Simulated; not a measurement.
# Pa3Tc

Method: PBEsol, scalar-relativistic; collinear spin; PAW, 600 eV, Γ-centred 8×8×8 mesh, 0.05 eV Gaussian smearing; PAW files: the program's generated set soft_2.

```cif
data_structure
_symmetry_space_group_name_H-M 'Fm-3m'
_symmetry_Int_Tables_number 225
_cell_length_a 6.9391
_cell_length_b 6.9391
_cell_length_c 6.9391
_cell_angle_alpha 90.000
_cell_angle_beta 90.000
_cell_angle_gamma 90.000
_cell_volume 334.12
loop_
_atom_site_label
_atom_site_type_symbol
_atom_site_symmetry_multiplicity
_atom_site_Wyckoff_symbol
_atom_site_fract_x
_atom_site_fract_y
_atom_site_fract_z
_atom_site_occupancy
Pa1 Pa 8 c 0.25000 0.75000 0.75000 1
Pa2 Pa 4 b 0.50000 0.00000 0.00000 1
Tc1 Tc 4 a 0.00000 0.00000 0.00000 1
```

The chain of runs began from a structure of the Materials Project database, expanded in volume; all values here are this work's own. Such entries can be computed or ordered models and not known phases.

Magnetic state: non-magnetic, site spin moments none.

Question: Which orbitals carry the states at the Fermi level, and how many states are there?

Answer: Within 0.1 eV of it: Pa 5f 60 %, Pa 6d 22 %, Tc 4d 12 % (shares among the projected shells; no valence p shell of Pa is among them; no valence p shell of Tc is among them). The density of states at the Fermi level is about 13 states/eV per cell, averaged over 0.3 eV.

Density of states (tetrahedra, averaged over 0.4 eV; states/eV per cell of 4 atoms; energy in eV from the Fermi level; projections on Löwdin-orthogonalised atomic orbitals, summed over sites):

| E | total | Pa 5f down | Pa 5f up | Pa 6d up | Pa 6d down | Tc 4d up |
| --- | --- | --- | --- | --- | --- | --- |
| -4.85 | 0.0 | 0.0 | 0.0 | 0.0 | 0.0 | 0.0 |
| -4.45 | 0.2 | 0.0 | 0.0 | 0.0 | 0.0 | 0.0 |
| -4.05 | 1.1 | 0.0 | 0.0 | 0.3 | 0.3 | 0.1 |
| -3.65 | 2.8 | 0.1 | 0.1 | 0.8 | 0.8 | 0.2 |
| -3.25 | 4.5 | 0.2 | 0.2 | 1.2 | 1.2 | 0.4 |
| -2.85 | 5.8 | 0.3 | 0.3 | 1.3 | 1.3 | 0.8 |
| -2.45 | 4.7 | 0.3 | 0.3 | 0.9 | 0.9 | 0.9 |
| -2.05 | 6.0 | 0.4 | 0.4 | 1.0 | 1.0 | 1.4 |
| -1.65 | 7.2 | 0.5 | 0.5 | 1.4 | 1.4 | 1.4 |
| -1.25 | 4.8 | 0.6 | 0.6 | 1.0 | 1.0 | 0.6 |
| -0.85 | 5.0 | 0.9 | 0.9 | 1.0 | 1.0 | 0.4 |
| -0.45 | 6.0 | 1.3 | 1.3 | 1.1 | 1.1 | 0.4 |
| -0.05 | 11.7 | 3.3 | 3.3 | 1.3 | 1.3 | 0.8 |
| 0.35 | 11.8 | 4.3 | 4.3 | 0.7 | 0.7 | 0.5 |
| 0.75 | 7.1 | 2.8 | 2.8 | 0.4 | 0.4 | 0.1 |
| 1.15 | 9.3 | 3.9 | 3.9 | 0.4 | 0.4 | 0.2 |
| 1.55 | 10.1 | 4.1 | 4.1 | 0.4 | 0.4 | 0.4 |
| 1.95 | 21.2 | 8.7 | 8.7 | 0.8 | 0.8 | 0.9 |
| 2.35 | 15.0 | 6.5 | 6.5 | 0.5 | 0.5 | 0.2 |
| 2.75 | 15.0 | 6.4 | 6.4 | 0.5 | 0.5 | 0.4 |
| 3.15 | 8.3 | 2.8 | 2.8 | 0.7 | 0.7 | 0.4 |
| 3.55 | 6.6 | 1.6 | 1.6 | 1.1 | 1.1 | 0.4 |
| 3.95 | 2.9 | 0.5 | 0.5 | 0.6 | 0.6 | 0.2 |
| 4.35 | 3.1 | 0.4 | 0.4 | 0.8 | 0.8 | 0.1 |
| 4.75 | 4.2 | 0.5 | 0.5 | 1.2 | 1.2 | 0.1 |
| 5.15 | 2.7 | 0.3 | 0.3 | 0.8 | 0.8 | 0.1 |

These numbers lack spin–orbit coupling. The starting moments died out; a magnetic state reached from other starts isn't excluded.

Run time: the run behind this (4 atoms in its input, 2 SCF iterations) needed 32 s of wall time on 4 threads (processor not recorded). The program was a development build.
